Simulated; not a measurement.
Clean, relaxed (100) surface of LiPb, space group Pm-3m (No. 221) (top face towards +c; atoms held fixed, by place in the list: 1, 2, 3):

```
CELL_PARAMETERS angstrom
3.57614 0.00000 0.00000
0.00000 3.57614 0.00000
0.00000 0.00000 25.94035
ATOMIC_POSITIONS crystal
Li 0.50000 0.50000 0.32767
Pb 0.00000 0.00000 0.39660
Li 0.50000 0.50000 0.46553
Pb 0.00000 0.00000 0.53651
Li 0.50000 0.50000 0.59992
Pb 0.00000 0.00000 0.66750
```

These are results of an electronic-structure code, DFT PBE, scalar-relativistic, plane waves, PAW, not measurements. Plane waves to 420 eV, a k mesh through Γ of 8×8×1 on the computed 6-atom cell and Gaussian smearing (0.10 eV); no spin polarisation. A dipole correction removes the field between periodic images along c.

C (atom) is adsorbed on the top face, one adsorbate per 12.8 Å², and relaxed from 3 starting sites (fractions of a and b). E_ads counts from the clean slab and the free adsorbate (spin-polarised where it has unpaired electrons); negative means bound. Heights count from the highest slab atom after relaxation. Δφ is the top face's. Δp counts per cell along +c. Bonded neighbours lie within 1.25 times the sum of covalent radii (1.35 for H) and, on that scale, within 12 % of the closest. With the adsorbate the cell is lengthened along c to keep the vacuum.

```json
{"start": "top (Pb) at (0.00, 0.00)", "ends at": "(0.00, 0.00), 1 bonded neighbour (Pb)", "E_ads (eV)": "-1.58", "height (Å)": "2.20", "shortest contact": "C–Pb 2.19 Å", "Δφ (eV)": "+2.72", "Δp (e·Å)": "-0.174"}
{"start": "bridge (Pb-Pb) at (0.00, 0.50)", "ends at": "(0.00, 0.50), 2 bonded neighbours (Pb)", "E_ads (eV)": "-3.06", "height (Å)": "1.14", "shortest contact": "C–Pb 2.12 Å", "Δφ (eV)": "+2.11", "Δp (e·Å)": "-0.132"}
{"start": "hollow (over Li) at (0.50, 0.50)", "ends at": "(0.50, 0.50), 5 bonded neighbours (Li and Pb)", "E_ads (eV)": "-4.17", "height (Å)": "-0.14", "shortest contact": "C–Li 2.11 Å", "Δφ (eV)": "+0.40", "Δp (e·Å)": "+0.006"}
```

Among the sites tried, the lowest end comes from the hollow (over Li) at (0.50, 0.50) start; other sites may lie lower.

Each end is the local minimum or symmetric point that its start leads to.

For at least one of the starts the bottom face's work function also shifts by over 0.1 eV: the slab is too thin to screen the adsorbate, so the work functions aren't converged with thickness.

The adsorbed runs have no spin polarisation, so weakly bound open-shell ends lie too high.

Wall-clock times, where recorded: PBE cell relaxation (2 atoms), 3.5 s on 2 threads of Intel Xeon 6975P-C (Granite Rapids); PBE relaxation (4 runs, 6 to 7 atoms), 44 s to 2.3 min each on one thread (processor not recorded); PBE single point, 2.5 min on 4 threads (processor not recorded). The times give a sense of scale, and aren't a controlled comparison. Some hosts were shared, so the times are rough. The program was a development build.
